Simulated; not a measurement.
KNbO3:
```yaml
crystal:
  lattice:
    - [3.97535, 0.00000, 0.00000]
    - [0.00000, 3.97535, 0.00000]
    - [0.00000, 0.00000, 4.10736]
  atoms:
    - { symbol: Nb, position: [0.50000, 0.50000, 0.45237] }
    - { symbol: K, position: [0.00000, 0.00000, 0.93524] }
    - { symbol: O, position: [0.50000, 0.50000, 0.90161] }
    - { symbol: O, position: [0.50000, 0.00000, 0.40839] }
    - { symbol: O, position: [0.00000, 0.50000, 0.40839] }
```

Relaxed with r²SCAN. Special points in fractions of this cell's reciprocal vectors: Γ (0.000, 0.000, 0.000); X (0.000, 0.500, 0.000); M (0.500, 0.500, 0.000); Z (0.000, 0.000, 0.500); R (0.000, 0.500, 0.500); A (0.500, 0.500, 0.500).

Question: List the band energies nearest the valence-band maximum at these points for the unnamed program at the r²SCAN with spin–orbit coupling level (PAW).

Answer: In eV from the valence-band maximum; about four levels below and three above (degenerate sets whole), none deeper than 8.9 eV; points with the same levels are listed once.

| k | below | above |
|---|---|---|
| Γ | -0.92 -0.92 -0.88 -0.88 | 2.00 2.00 2.74 2.74 |
| X | -1.65 -1.65 -1.32 -1.32 | 2.86 2.86 4.56 4.56 |
| M | -1.59 -1.59 -0.03 -0.03 | 4.70 4.70 4.78 4.78 |
| Z | -0.90 -0.90 -0.83 -0.83 | 2.10 2.10 4.55 4.55 |
| R | -1.49 -1.49 -0.31 -0.31 | 4.58 4.58 4.65 4.65 |
| A | -0.27 -0.27 0.00 0.00 | 5.57 5.57 5.62 5.62 |

Space group P4mm. This is a known high-temperature phase of the composition, computed here at zero pressure and temperature. The cell was relaxed with r²SCAN under the symmetry of its start. At this level the phase is dynamically unstable (imaginary phonons). No spin polarisation was allowed.

Potentials: the later of the program's two PAW sets.
